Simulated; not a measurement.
The relaxed structure here is a generated cell of Te2Mo: the first start was made by placing the elements on the sites of a structure type, and the end was not matched to a known phase here, so it may be hypothetical. Known forms of Te2Mo include space group No. 194.

One stationary structure of Te2Mo. Level of theory: PBE (plane waves to 420 eV, PAW, scalar-relativistic).

```
CELL_PARAMETERS angstrom
      6.45651    -3.29497     0.00000
      6.45651     3.29497     0.00000
      0.00000     0.00000     6.60200
ATOMIC_POSITIONS crystal
  Mo 0.88723 0.88723 0.00000
  Mo 0.38723 0.38723 0.50000
  Mo 0.11277 0.11277 0.00000
  Mo 0.61277 0.61277 0.50000
  Te 0.83747 0.16253 0.66581
  Te 0.16253 0.83747 0.33419
  Te 0.66253 0.33747 0.16581
  Te 0.33747 0.66253 0.83419
  Te 0.48838 0.01162 0.75000
  Te 0.01162 0.48838 0.25000
  Te 0.51162 0.98838 0.25000
  Te 0.98838 0.51162 0.75000
```

**Question.** Find the space group and the Wyckoff positions (tolerance 0.01 Å).

**Answer.** Space group Cmce (No. 64); a = 12.9130 Å, b = 6.5899 Å, c = 6.6020 Å, α = β = γ = 90.00°

```json
[
 {"atom": "Mo", "site": "8d", "symmetry": "2..", "x": "0.1128", "y": "0.0000", "z": "0.0000"},
 {"atom": "Te", "site": "8f", "symmetry": "m..", "x": "0.0000", "y": "0.3375", "z": "0.1658"},
 {"atom": "Te", "site": "8e", "symmetry": ".2.", "x": "0.2500", "y": "0.2384", "z": "0.2500"}
]
```

**Question.** Give the shortest distances between elements (the closest pairs, up to four, under 3.6 Å).

**Answer.** Mo–Te 2.85 Å; Mo–Mo 2.91 Å; Te–Te 3.06 Å.

| Property | Result |
|---|---|
| Volume per atom | 23.41 Å³ |
| Band gap | no gap (metallic) |
| Density of states at the Fermi level | about 0.70 states/eV/atom (0.05 eV Fermi–Dirac broadening, 7×7×6 k-mesh) |

No spin polarisation in the result.

The run could not lose the symmetry of its start, so the end can be a saddle point.
